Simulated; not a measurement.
H4BrN:
```
CELL_PARAMETERS angstrom
      5.69247     0.00000     0.00000
      0.00000     5.69247     0.00000
      0.00000     0.00000     4.05434
ATOMIC_POSITIONS crystal
  H  0.00000 0.85184 0.85338
  H  0.64816 0.50000 0.85338
  H  0.00000 0.14816 0.85338
  H  0.35184 0.50000 0.85338
  H  0.50000 0.64816 0.14662
  H  0.14816 0.00000 0.14662
  H  0.50000 0.35184 0.14662
  H  0.85184 0.00000 0.14662
  Br 0.00000 0.50000 0.53132
  Br 0.50000 0.00000 0.46868
  N  0.00000 0.00000 0.00000
  N  0.50000 0.50000 0.00000
```

This is the r²SCAN+D4-relaxed structure.

Problem. All from r²SCAN+D4 in a plane-wave PAW code, unless another level is named. Estimate the Bader charges.

Solution. H +0.48, Br -0.75, N -1.16 e.

Problem. Give the electronic dielectric constant ε∞ (DFPT).

Solution. 2.93 (xx = yy), 2.85 (zz).

Space group P4/nmm. The first step of the workflow began from a Materials Project structure, measured or hypothetical; the Crystallography Open Database files this formula in space group No. 129, but the cells were not matched. Its standing as an ambient phase is unchecked. The cell was relaxed with r²SCAN+D4 under the symmetry of its start; phonons on a q-mesh show no instability. Spin–orbit coupling is left out wherever it is not named.

Potentials: the later of the program's two PAW sets.
